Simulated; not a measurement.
SrTiO3:
```
CELL_PARAMETERS angstrom
     -2.74391     2.74391     3.90462
      2.74391    -2.74391     3.90462
      2.74391     2.74391    -3.90462
ATOMIC_POSITIONS crystal
  Sr 0.75000 0.25000 0.50000
  Sr 0.25000 0.75000 0.50000
  Ti 0.00000 0.00000 0.00000
  Ti 0.50000 0.50000 0.00000
  O  0.77464 0.27464 0.04929
  O  0.22536 0.72536 0.95071
  O  0.27464 0.22536 0.50000
  O  0.72536 0.77464 0.50000
  O  0.75000 0.75000 0.00000
  O  0.25000 0.25000 0.00000
```

Relaxed with PBEsol. Special points in fractions of this cell's reciprocal vectors: Γ (0.000, 0.000, 0.000); X (0.000, 0.000, 0.500); P (0.250, 0.250, 0.250); N (0.000, 0.500, 0.000); M (0.500, 0.500, -0.500); S (0.373, 0.627, -0.373); S0 (-0.373, 0.373, 0.373); R (-0.247, 0.247, 0.500); G (0.500, 0.500, -0.247).

**Question.** List the band energies nearest the valence-band maximum at these points for the unnamed program at the PBEsol with spin–orbit coupling level (PAW).

**Answer.** In eV from the valence-band maximum; about four levels below and three above (degenerate sets whole), none deeper than 8.9 eV; points with the same levels are listed once.

```json
[
 {"k": "Γ", "below": "-0.01 -0.01 0.00 0.00", "above": "1.96 1.96 1.97 1.97"},
 {"k": "X", "below": "-0.63 -0.63 -0.04 -0.04", "above": "2.11 2.11 3.83 3.83"},
 {"k": "P", "below": "-0.60 -0.60 -0.60 -0.60", "above": "3.08 3.08 3.08 3.08"},
 {"k": "N", "below": "-0.58 -0.58 -0.58 -0.58", "above": "3.45 3.45 3.45 3.45"},
 {"k": "M", "below": "-0.58 -0.58 -0.07 -0.07", "above": "2.15 2.15 3.78 3.78"},
 {"k": "S", "below": "-0.88 -0.88 -0.25 -0.25", "above": "2.71 2.71 3.59 3.59"},
 {"k": "R", "below": "-0.57 -0.57 -0.56 -0.56", "above": "3.06 3.06 3.13 3.13"}
]
```

Space group I4/mcm. The first step of the workflow began from a Materials Project structure, measured or hypothetical; the Crystallography Open Database files this formula in space group No. 140, but the cells were not matched. It is not the phase usual at ambient conditions (space group No. 221). The cell was relaxed with PBEsol under the symmetry of its start. At this level the phase is dynamically unstable (imaginary phonons). The run is not spin-polarised.

Potentials: the earlier of the program's two PAW sets. The files were generated under PBE; for other functionals the program regenerates the frozen cores, and for LDA and PBEsol the local potential too.
